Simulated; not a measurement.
Theory: DFT PBE, scalar-relativistic, plane waves, PAW. All cells share a 420 eV cutoff and Γ-centred k meshes spaced at most about 0.3 Å⁻¹ (about 0.25 or finer for metals, 2π included). No spin polarisation.

Each guess is relaxed in cell and atoms at zero pressure, on a coarse mesh first where it starts far from rest and then on a converged one. The steps can't lower the symmetry of the start, but it can rise. Energies are static (0 K, no zero-point motion).

Two unrelaxed guesses for Rb₂Ag₃:

A.

Space group P-62m (No. 189). a = 5.082 Å, b = 5.082 Å, c = 7.088 Å, α = 90.00°, β = 90.00°, γ = 120.00°
| atom | site | symmetry | x | y | z |
| --- | --- | --- | --- | --- | --- |
| Rb | 2e | 3.m | 0.0000 | 0.0000 | 0.7459 |
| Ag | 3g | m2m | 0.6255 | 0.0000 | 0.5000 |

B.

Space group Pm-3m (No. 221). a = 5.560 Å, b = 5.560 Å, c = 5.560 Å, α = 90.00°, β = 90.00°, γ = 90.00°
```
atom  site  symmetry       x       y       z
  Rb    1a      m-3m  0.0000  0.0000  0.0000
  Rb    1b      m-3m  0.5000  0.5000  0.5000
  Ag    3d    4/mm.m  0.5000  0.0000  0.0000
```

Task: Which guess leads to the lower structure, and by how much?

Result: A ends lower, by 0.58 eV/atom. A: P-62m at 31.7 Å³/atom → P6/mmm at 51.9 Å³/atom; B: Pm-3m at 34.4 Å³/atom → Pm-3m at 54.1 Å³/atom. Counting all near atoms (those within 1.25 times the shortest distance at each site; a plus sign parts nearer from farther groups; a slash parts the counts of unlike sites), the end of A has Rb 6, Ag 4 and the end of B has Rb 6/12+8, Ag 2. End of A. Conventional cell: a = 5.522 Å, c = 9.824 Å. Rb has 6 Ag at 3.64 Å and 1 Rb at 4.73 Å; around Ag lie 4 Ag at 2.76 Å and 4 Rb at 3.64 Å. End of B. Conventional cell: a = 6.468 Å. Rb on its first site has 6 Ag at 3.23 Å; around Rb on its second site lie 12 Ag at 4.57 Å; around Ag lie 2 Rb at 3.23 Å, 4 Rb at 4.57 Å and 8 Ag at 4.57 Å.

Ends held by symmetry can be saddle points. Even the lowest of the cells shown lies +0.07 eV/atom against the elements. Some structure types and database cells were kept out of the candidates from the start, so a known form may be missing.
